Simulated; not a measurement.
BaSe:
```
BaSe
1.0
    0.00000     3.32353     3.32353
    3.32353     0.00000     3.32353
    3.32353     3.32353     0.00000
Ba Se
1 1
Direct
  0.00000   0.00000   0.00000
  0.50000   0.50000   0.50000
```

Relaxed with r²SCAN. Special points in fractions of this cell's reciprocal vectors: Γ (0.000, 0.000, 0.000); X (0.500, 0.000, 0.500); U (0.625, 0.250, 0.625); K (0.375, 0.375, 0.750); L (0.500, 0.500, 0.500); W (0.500, 0.250, 0.750).

Q: List the band energies nearest the valence-band maximum at these points for plane-wave PAW r²SCAN with spin–orbit coupling.

A: In eV from the valence-band maximum; about four levels below and three above (degenerate sets whole), none deeper than 8.9 eV; points with the same levels are listed once.

| k | below | above |
|---|---|---|
| Γ | 0.00 0.00 0.00 0.00 | 3.55 3.55 3.91 3.91 3.91 3.91 |
| X | -0.50 -0.50 -0.18 -0.18 | 2.26 2.26 5.90 5.90 |
| U | -0.82 -0.82 -0.70 -0.70 | 3.36 3.36 5.90 5.90 |
| L | -1.21 -1.21 -1.05 -1.05 | 5.26 5.26 5.69 5.69 |
| W | -0.73 -0.73 -0.73 -0.73 | 4.28 4.28 4.35 4.35 |

Space group Fm-3m (rock salt). The r²SCAN relaxation kept the symmetry of its start; phonons on a q-mesh show no instability.

Potentials: the later of the program's two PAW sets.
